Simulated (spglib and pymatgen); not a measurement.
Here is the system:

```
Rb2O2
1.0
   -2.09340     2.98839     3.53830
    2.09340    -2.98839     3.53830
    2.09340     2.98839    -3.53830
Rb O
2 2
Direct
  0.25626   0.25626   0.00000
  0.74374   0.74374   0.00000
  0.62688   0.00000   0.62688
  0.37312   0.00000   0.37312
```

What is the symmetry of this crystal? Give space group, standard cell and sites.

Orthorhombic, point group mmm, Pearson symbol oI8; the primitive cell holds 4 atoms. Sites, in one of the equivalent choices of origin:

Space group Immm (No. 71); a = 4.187 Å, b = 5.977 Å, c = 7.077 Å, α = 90.00°, β = 90.00°, γ = 90.00°

| atom | site | symmetry | x | y | z |
|---|---|---|---|---|---|
| Rb | 4i | mm2 | 0.0000 | 0.0000 | 0.2563 |
| O | 4g | m2m | 0.0000 | 0.3731 | 0.0000 |

The structure is the DFT-relaxed one (GGA, GGA+U or r2SCAN) of Materials Project entry mp-7895. (spglib and pymatgen; tolerance 0.01 Å.)
